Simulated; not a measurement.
In plane-wave PAW LDA, Te2Pd in the trigonal phase (P-3m1; Pd on 1a, Te on 2d) relaxes to a = 4.011 Å, c = 5.033 Å. Pd has 6 nearest neighbours from 2.68 Å (octahedral); Te has 3 nearest neighbours from 2.68 Å (trigonal pyramidal). Its formation energy from the elements is -0.38 eV/atom, with no fitted shifts.

Electronic character: metallic (no gap). Gap from LDA with spin–orbit coupling: none (metallic).

The bulk modulus is 72.1 GPa. Bader charges are Pd -0.30, Te +0.15 e.

The workflow started from an entry of the Crystallography Open Database (COD). Whether it is the stable phase at ambient conditions was not checked. The cell was relaxed with LDA under the symmetry of its start; its stability against distortions is not shown here. No spin polarisation was allowed. A crystal of weakly bound layers computed without a dispersion correction: the cell and the soft elastic constants depend strongly on that. The references are the lowest solids computed at this level, not always the standard phases. Scalar-relativistic: spin–orbit coupling is off unless named, which matters more the heavier the elements.

Potentials: the later of the program's two PAW sets.
